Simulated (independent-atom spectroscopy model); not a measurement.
Simulated survey. Each area is atoms × Dirac-Hartree-Slater cross section × dipole angular factor (unpolarised light) × TPP-2M mean free path, with flat transmission and tabulated elemental binding energies, so there are no chemical shifts. The TPP-2M gap parameter is set to 0, which shortens the paths if the solid is an insulator. Listed are full shells bound by more than 14 eV, with kinetic energy above 150 eV and area above 1 % of the strongest (a doublet is listed only if both partners pass the cuts on binding and kinetic energy, and then whole if its stronger partner passes 1 %); Auger lines and the 2s levels of N, O and F are left out, and shallow levels are bands in real solids. Conditions: photon energy 1486.7 eV, 54.7° between source and analyser; density 5.968 g/cm³.

Q: Every element of the compound shows at least one peak. Which elements are present, and in what ratio?

```
binding energy (eV)  relative intensity
               29.2                10.2
               29.8                 7.0
               88.6                22.0
               91.4                11.4
              120.8                27.7
              124.9                14.4
              139.8                12.0
              180.1                13.8
              532.0                77.2
             1021.8               100.0
             1044.9                49.9
             1196.2                23.2
             1217.0                89.9
             1248.1                43.3
```

In this model the signal per atom, relative to the largest, is 0.899 for the peak at 1217.0, 1.00 for the peak at 1021.8, 0.257 for the peak at 532.0.

A: ZnGeO₃. Assignments: 29.2 Ge 3d5/2, 29.8 Ge 3d3/2, 88.6 Zn 3p3/2, 91.4 Zn 3p1/2, 120.8 Ge 3p3/2, 124.9 Ge 3p1/2, 139.8 Zn 3s, 180.1 Ge 3s, 532.0 O 1s, 1021.8 Zn 2p3/2, 1044.9 Zn 2p1/2, 1196.2 Zn 2s, 1217.0 Ge 2p3/2, 1248.1 Ge 2p1/2. Intensity over signal per atom gives Ge 89.9/0.899 ≈ 100, Zn 100.0/1.00 ≈ 100, O 77.2/0.257 ≈ 300, in the ratio 1 : 1 : 3.
